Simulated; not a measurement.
Al2Cu (I4/mcm), relaxed and computed with several functionals (plane waves, PAW).

```tsv
functional	a (Å)	c (Å)	V (Å³/atom)	ΔH_f (eV/atom)	B₀ by P(V) fit (GPa)
PBE	?	?	?	?	?
r²SCAN	5.997	4.805	14.40	-0.16	114
PBEsol	5.995	4.825	14.45	-0.17	109
```

Q: What belongs in the gaps?

A: 
- PBE, a (Å): 6.051
- PBE, c (Å): 4.887
- PBE, V (Å³/atom): 14.91
- PBE, ΔH_f (eV/atom): -0.16
- PBE, B₀ by P(V) fit (GPa): 99.4

All cells were relaxed under the symmetry of their starts (and spin orders); stability against distortions was not tested throughout. Rows with no word on spin ran without spin polarisation.

Potentials: the earlier of the program's two PAW sets. The files were generated under PBE; for other functionals the program regenerates the frozen cores, and for LDA and PBEsol the local potential too.

The program is a plane-wave DFT code.

Formation energies count from the lowest solids of the elements computed at the same level, not from gases.
